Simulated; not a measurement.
NiO: collinear spin orders tried at one geometry (relaxed beforehand), each a single point on a coarse k-mesh and not all checked for lower states; arrows give the direction of each atom's spin.

A (↓ ↑ 0 0):
```yaml
crystal:
  lattice:
    - [3.68292, 0.00000, 0.00000]
    - [0.00000, 3.68292, 0.00000]
    - [0.00000, 0.00000, 2.97527]
  atoms:
    - { symbol: Ni, position: [0.50000, 0.50000, 0.13268] }
    - { symbol: Ni, position: [0.00000, 0.00000, 0.86732] }
    - { symbol: O, position: [0.00000, 0.50000, 0.00000] }
    - { symbol: O, position: [0.50000, 0.00000, 0.00000] }
```

B (↑ ↑ 0 0):
```yaml
crystal:
  lattice:
    - [3.68292, 0.00000, 0.00000]
    - [0.00000, 3.68292, 0.00000]
    - [0.00000, 0.00000, 2.97527]
  atoms:
    - { symbol: Ni, position: [0.50000, 0.00000, 0.13268] }
    - { symbol: Ni, position: [0.00000, 0.50000, 0.86732] }
    - { symbol: O, position: [0.00000, 0.00000, 0.00000] }
    - { symbol: O, position: [0.50000, 0.50000, 0.00000] }
```

Task: Rank these by energy (lowest first), as r²SCAN in a plane-wave PAW code gives it.

Result: B (0 meV/atom), A (11 meV/atom)

Space group P4/nmm. A made-up cell: these elements were put on the sites of a structure type; neither database checked (COD, Materials Project) lists it. It is not the phase usual at ambient conditions (space group No. 225). Symmetry was held in the relaxation; its stability against distortions is not shown here. Both orders kept moments of about 0.6 to 0.7 μB on each Ni, and both came out without a gap on the k-mesh.

Potentials: the later of the program's two PAW sets.
